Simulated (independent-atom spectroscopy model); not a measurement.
## Ni₃Se₂: electron backscattering and penetration

Material: Ni₃Se₂, density 7.289 g/cm³ (from a cell in the Crystallography Open Database). Monte Carlo simulation with 6000 electron tracks, free-atom Dirac elastic cross sections and the Joy-Luo stopping power; no straggling, secondaries or channelling.

Beam tilt 0° from the normal.

| beam (keV) | backscatter coefficient | mean exit energy / beam energy | depth holding 99 % of tracks (nm) | median deposition depth (nm) | radius holding 90 % of exits (nm) |
| --- | --- | --- | --- | --- | --- |
| 7 | 0.31 | 0.69 | 220 | 71 | 120 |
| 10 | 0.31 | 0.68 | 400 | 120 | 220 |
| 15 | 0.31 | 0.70 | 760 | 240 | 430 |

Run: 0.95 s of CPU time on 1 thread of Intel(R) Xeon(R) Processor @ 2.60GHz (shared host), peak memory 0.87 GiB.
